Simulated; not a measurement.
## SbS2, settings compared

input.yaml:

```yaml
crystal:
  lattice:
    - [1.787367, 3.095806, 0.0]
    - [-1.787367, 3.095806, 0.0]
    - [0.0, 0.0, 5.093732]
  atoms:
    - { symbol: Sb, position: [0.0, 0.0, 0.0] }
    - { symbol: S, position: [0.6667, 0.6666, 0.2859] }
    - { symbol: S, position: [0.3333, 0.3334, 0.7141] }
  symmetry: { tolerance: 0.0003 }
kpoints:
  mp_grid: { grid: [6, 6, 4], shift: [0, 0, 0] }
magnetization:
  spin_polarized: false
scf:
  occupations: { method: fermi_dirac }
hamiltonian:
  pseudopotentials: { kind: paw }
  xc: r2scan
basis:
  ecutwfc: 500
output:
  forces: true
  stress: true
  eigenvalues: true
  write_density: true
  write_potential: true
  elf: true
  volumetric_format: npy
```

The command:

```bash
dft run input.yaml --threads 1 --pin off --max-ram 2560MiB --backend cpu --events-out ev --progress --plain --runs-dir out
```

Origin of the cell: a known structure type with other elements, at an estimated volume, so it need not be a known compound.

The smearing width isn't typed, so it takes its default of 0.1 eV.

Output of this run (shortened):

```
SCF iter   1: F=—  HF=-8310.422174 eV  Δρ=6.83e-3  dr2=2.55e-2  dr2_τ=1.73e-2
SCF iter   2: F=—  HF=-8310.468760 eV  Δρ=3.94e-3  dr2=1.15e-2  dr2_τ=1.01e-4
SCF iter   3: F=—  HF=-8310.466548 eV  Δρ=9.31e-4  dr2=7.99e-4  dr2_τ=3.69e-5
SCF iter   4: F=—  HF=-8310.466382 eV  Δρ=3.70e-4  dr2=1.22e-4  dr2_τ=1.79e-6
SCF iter   5: F=—  HF=-8310.466392 eV  Δρ=1.18e-4  dr2=1.76e-5  dr2_τ=3.31e-7
SCF iter   6: F=—  HF=-8310.466394 eV  Δρ=2.78e-5  dr2=4.91e-7  dr2_τ=1.69e-8
SCF iter   7: F=-8310.466395 eV  HF=-8310.466395 eV  Δρ=7.03e-6  dr2=3.28e-8  dr2_τ=8.99e-10
SCF 1 converged in 7 iterations: F = -8310.466395 eV  dr2 = 3.28e-8
SCF converged after 7 iterations
Free energy (F): -8310.466395 eV
Harris-Foulkes:  -8310.466395 eV  (|F-HF|=1.53e-8)
Internal energy: -8310.410954 eV  (E = F + TS)
E sigma→0 (E₀):  -8310.438674 eV
Entropy (-TS):   -0.055441 eV (-18.480 meV/atom)
Fermi energy:    11.209624 eV
--- Per-component energies (eV) ---
  E_band       = -135.151030
  E_kinetic    = 427.126694
  E_local      = -1869.382989  (includes V_loc(G=0)·N_el)
  E_nonlocal   = 422.888411
  E_hartree    = 841.491272
  E_xc         = -313.604570
  E_vxc        = -295.452492  (∫ρ·V_xc dr)
  E_paw        = -5822.386074  (= ΣΔE_a)
  E_vpaw       = -518.951438  (= ΣTr[D̂ρ^β])
  E_aug_tail   = 0.000001  (compensation charges beyond the density's cutoff)
  E_vtau       = 15.639244  (kinetic-family band-sum trace: ∫τ·v_τ [+ j·A + Jᵃ·Aᵃ] dr)
  E_ewald      = -1996.830202
  E_core_change = 0.286503  (= ΣΔE_core)
  E_smearing   = -0.055441  (= −TS)
  Σ components = -8310.466395   (vs F -8310.466395, Δ=0.00e0)
--- Forces (eV/Å), atoms counted from 1 ---
  atom   1  Sb    -0.000000    -0.000000     0.000000
  atom   2  S      0.000000    -0.000000     0.877373
  atom   3  S     -0.000000     0.000000    -0.877373
  max |Σ_I F_I| component: 3.33e-16 eV/Å
--- Stress (GPa, compression-positive) ---
       18.531036       0.000000       0.000000
       -0.000000      18.531036       0.000000
        0.000000       0.000000      21.062682
  P = ⅓ Tr σ = 19.3749 GPa (193.749 kbar)
```

The same input was run again with these changes:

1. `hamiltonian.pseudopotentials` { kind: paw } → { kind: nc }
2. `hamiltonian.pseudopotentials` { kind: paw } → { kind: nc, accuracy: standard }; `kpoints.mp_grid.shift` [0, 0, 0] → [0.5, 0.5, 0.5]
3. `kpoints.mp_grid.shift` [0, 0, 0] → [0.5, 0.5, 0.5]; `basis.ecutwfc` 500 → "58.8 Ry"; `hamiltonian.dispersion` default → d4
4. `scf.n_extra_bands` default → 0; `scf.occupations` { method: fermi_dirac } → { method: fermi_dirac, width: 0.3 }; `scf.max_iter` default → 75

```tsv
run	end	SCF iterations	P (GPa)	max force component (eV/Å)	moment (μB)	ΔE(σ→0) (meV/atom)
base	converged	7	19.37	0.877	–	0
1	converged	8	20.97	1.274	–	–
2	converged	8	19.09	1.073	–	–
3	converged	7	17.75	0.857	–	–
4	input refused	0	–	–	–	–
```

Energies are compared only where functional, datasets, charge and starting cell are the same.

Caveats of the base run: no moments, though an odd count or open d shells may carry them; no spin-orbit coupling, though heavy elements are present; the k mesh is coarse if the cell is a metal.

Run 1: the cutoff lies below the datasets' advice.
Run 2: the cutoff lies below the datasets' advice; the k mesh keeps only part of the crystal's symmetry; the norm-conserving files were made for PBE, not for this functional.
Run 3: the k mesh keeps only part of the crystal's symmetry.

The base run ran for 3.5 s of wall time on 1 CPU thread(s) of a shared host, from the program's own first density.
